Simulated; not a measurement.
Task: Each is relaxed and computed with PBE in a plane-wave PAW code. Which is the only one with a gap?
A) MnGe2, MoSi2 or CaC2 type
B) MnGe, I4_1md (Mn on 4a, Ge on 4a)
C) InSb, nearly rock salt
D) MnS, nearly rock salt

Result: D, MnS, nearly rock salt. MnS: gap 0.71 eV (indirect); MnGe2: metal; InSb: metal; MnGe: metal. Spin orders computed, not proven ground states: MnS, nearly rock salt antiferromagnetic; MnGe2, MoSi2 or CaC2 type antiferromagnetic; MnGe, I4_1md (Mn on 4a, Ge on 4a) antiferromagnetic. Constructed cells (a structure type filled with these elements, in neither database checked): MnGe2, MoSi2 or CaC2 type; MnGe, I4_1md (Mn on 4a, Ge on 4a). Not the usual ambient phase: InSb, nearly rock salt. All cells were relaxed under the symmetry of their starts (and spin orders); stability against distortions was not tested throughout. Spin–orbit coupling is left out wherever it is not named.

Potentials: the later of the program's two PAW sets.
